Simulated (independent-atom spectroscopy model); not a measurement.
## Gd₂TeO₂: calculated X-ray and electron spectroscopy data

Density 8.004 g/cm³ (from a cell in the Crystallography Open Database); formula mass 474 g/mol; mass fractions Gd 66.3 %, Te 26.9 %, O 6.7 %.

**Electron mean free paths.** Computed with TPP-2M (inelastic) and free-atom Dirac partial waves (elastic, transport); the effective attenuation length for overlayers is L = λ(1 − 0.738 ω) with albedo ω = λ/(λ + λ_tr). The TPP-2M gap parameter is set to 0, which shortens the paths if the solid is an insulator. Both formulas are extrapolated above 2 keV.

TPP-2M valence count per formula unit: 36; free-electron plasmon energy 22.5 eV.

| energy (eV) | inelastic λ (nm) | elastic (nm) | transport (nm) | albedo | attenuation length (nm) |
| --- | --- | --- | --- | --- | --- |
| 143 | 0.532 | 0.350 | 1.38 | 0.279 | 0.423 |
| 300 | 0.773 | 0.500 | 1.85 | 0.295 | 0.605 |
| 1000 | 1.77 | 0.916 | 4.78 | 0.270 | 1.41 |
| 1200 | 2.03 | 1.01 | 5.87 | 0.257 | 1.64 |
| 1400 | 2.28 | 1.10 | 6.98 | 0.246 | 1.87 |
| 2000 | 3.01 | 1.34 | 10.7 | 0.219 | 2.52 |
| 3280 | 4.48 | 1.77 | 20.5 | 0.179 | 3.88 |
| 8000 | 9.35 | 3.03 | 72.7 | 0.114 | 8.57 |

**X-ray optical constants.** Computed refractive index n = 1 − δ + iβ (Henke tables, independent atoms, no near-edge structure). The attenuation length counts photoabsorption alone, and no critical angle is given where β exceeds 0.3 δ.

```
hν (eV)          δ          β  attenuation length (μm)  critical angle (°)
   64.6  4.792e-02  5.452e-02                   0.0280                   –
   66.5  4.534e-02  5.404e-02                   0.0275                   –
  91.84  3.716e-02  4.184e-02                   0.0257                   –
  392.4  3.772e-03  1.559e-03                    0.161                   –
    411  3.445e-03  1.401e-03                    0.171                   –
  929.7  8.905e-04  4.068e-04                    0.261                   –
 1253.6  4.739e-04  4.528e-04                    0.174                   –
 5414.7  4.317e-05  6.131e-06                     2.97               0.532
 6403.8  3.069e-05  3.385e-06                     4.55               0.449
 9251.7  1.549e-05  2.425e-06                     4.40               0.319
```

The total electron density is 1.99 per Å³.

**Photoelectron survey.** Peak areas are calculated for a homogeneous solid (computed cross sections, dipole angular factors, TPP-2M paths, tabulated binding energies of the elements, no chemical shifts). The TPP-2M gap parameter is set to 0, which shortens the paths if the solid is an insulator. Listed are full shells bound by more than 14 eV, with kinetic energy above 150 eV and area above 1 % of the strongest (a doublet is listed only if both partners pass the cuts on binding and kinetic energy, and then whole if its stronger partner passes 1 %); Auger lines and the 2s levels of N, O and F are left out, and shallow levels are bands in real solids.

Conditions: photon energy 1486.7 eV, 60° between source and analyser.

```
binding energy (eV)  assignment  relative intensity
               20.0       Gd 5p                 6.0
               36.0       Gd 5s                 2.1
               40.4    Te 4d5/2                 7.3
               41.9    Te 4d3/2                 5.1
              103.3       Te 4p                10.5
              142.6       Gd 4d                67.2
              169.4       Te 4s                 3.0
              271.0    Gd 4p3/2                23.7
              286.0    Gd 4p1/2                10.7
              378.6       Gd 4s                 8.8
              532.0        O 1s                15.3
              573.0    Te 3d5/2                42.9
              583.4    Te 3d3/2                29.4
              820.8    Te 3p3/2                20.3
              870.8    Te 3p1/2                 9.2
             1006.0       Te 3s                 5.7
             1189.6    Gd 3d5/2               100.0
             1221.9    Gd 3d3/2                64.3
```

**X-ray fluorescence.** Calculated with the Sherman equation for a thick sample under monochromatic light: primary fluorescence only, ideal detector. Only a fixed set of main lines is modelled (Kα, Kβ; from Sc Lℓ, Lη, Lα, Lβ1-4,6,15, Lγ1-3; from Gd Mα and Mβ, which are rough), and Siegbahn partners within 80 eV are merged at their weighted mean. Lines under 1 keV or 0.3 % are left out.

Conditions: 22.163 keV photons, incidence 60°, take-off 40° from the surface.

```tsv
energy (keV)	assignment	relative intensity	depth (μm)
1.185	Gd Mα1,2	0.58	0.27
3.768	Te Lα1,2	5.3	1.3
4.029	Te Lβ1	3.6	1.5
4.101	Te Lβ3,4	3.1	1.6
4.302	Te Lβ2,15	0.97	1.8
4.572	Te Lγ1	0.51	1.5
4.829	Te Lγ2,3	0.63	1.6
5.362	Gd Lℓ	3.1	1.9
6.050	Gd Lη	1.7	2.5
6.054	Gd Lα1,2	100.0	2.5
6.687	Gd Lβ4	21.0	3.2
6.713	Gd Lβ1	81.7	3.2
6.832	Gd Lβ3	31.5	3.3
6.867	Gd Lβ6	1.3	3.4
7.102	Gd Lβ2,15	24.8	3.7
7.790	Gd Lγ1	11.6	2.6
8.098	Gd Lγ2,3	8.9	2.3
```

The depth is the 1/e sampling depth of each line in this geometry.
